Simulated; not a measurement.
BeBr$_{2}$ in space group Ibam (No. 72; Be on 4a, Br on 8j) at seven volumes, DFT-r²SCAN+D4 with PAW potentials, shape and atoms relaxed at each. One row is withheld.

```
V (Å³/atom)  P (GPa)
-----------  -------
24.586          1.20
25.397          0.68
26.207          0.31
27.018          0.00
27.828             ?
28.639         -0.37
29.449         -0.48
```

### Question
Fit the shown pressures and predict the withheld one.

### Answer
Third-order Birch–Murnaghan: P = (3/2)B₀(x^(7/2) − x^(5/2))[1 + (3/4)(B′ − 4)(x − 1)] with x = (V₀/V)^(2/3). Least squares on the six rows gives V₀ = 27.035 Å³/atom, B₀ = 8.390 GPa, B′ = 8.97. At V = 27.828, x = 0.9809 and P = -0.21 GPa. The run itself gave -0.23 GPa.

The first step of the workflow began from a Materials Project structure, measured or hypothetical; the Crystallography Open Database files this formula in space group No. 72, but the cells were not matched. Whether it is the stable phase at ambient conditions was not checked. The r²SCAN+D4 relaxation kept the symmetry of its start; its stability against distortions is not shown here.

Potentials: the later of the program's two PAW sets.
